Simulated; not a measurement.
The cell whose phonons are given is a generated cell of SnO: the first start was made by placing the elements on the sites of a structure type, and the end was not matched to a known phase here, so it may be hypothetical. Known forms of SnO include space group No. 129.

Phonons of a relaxed structure of SnO by density-functional perturbation theory (low response-accuracy setting, no LO–TO term) at Γ and zone-boundary points with q components 0 or ½ of the primitive reciprocal vectors. Calculation: PBEsol (plane waves to 420 eV, PAW, scalar-relativistic). Γ-centred k-mesh 12×6×10, Fermi–Dirac smearing 0.05 eV. The values are rounded to 5 cm⁻¹; in metals and narrow-gap cells they move by 10 % and more with mesh and smearing.

```xyz
4
Lattice="3.1088 0.0000 0.0000 0.0000 5.9307 0.0000 0.0000 0.0000 3.4851" Properties=species:S:1:pos:R:3 pbc="T T T"
Sn     0.0000     0.0000     2.1347
Sn     1.5544     2.9654     3.3611
O      1.5544     1.4534     1.4671
O      1.5544     4.4774     1.4671
```

Space group Pmm2 (No. 25).

### Question
Is this structure dynamically stable at those wavevectors?

### Answer
No instability shows at these points (nothing beyond 15i cm⁻¹, the threshold used here). Other wavevectors were not sampled, so this does not prove stability.

### Question
Give the phonon wavenumbers.

### Answer
| q | wavenumbers (cm⁻¹; i marks imaginary) |
|---|---|
| Γ | 0 (×3), 45, 85, 170, 195, 200, 205, 275, 360, 450 |
| X (½, 0, 0) | 65 (×2), 90, 145 (×2), 165, 185, 235, 310, 330, 400, 425 |
| Y (0, ½, 0) | 35, 55, 60, 70, 135, 140, 190, 240, 245, 260, 440 (×2) |
| S (½, ½, 0) | 65 (×2), 85, 110, 140, 155, 225, 250, 325, 350, 365, 395 |

No spin polarisation in the result.
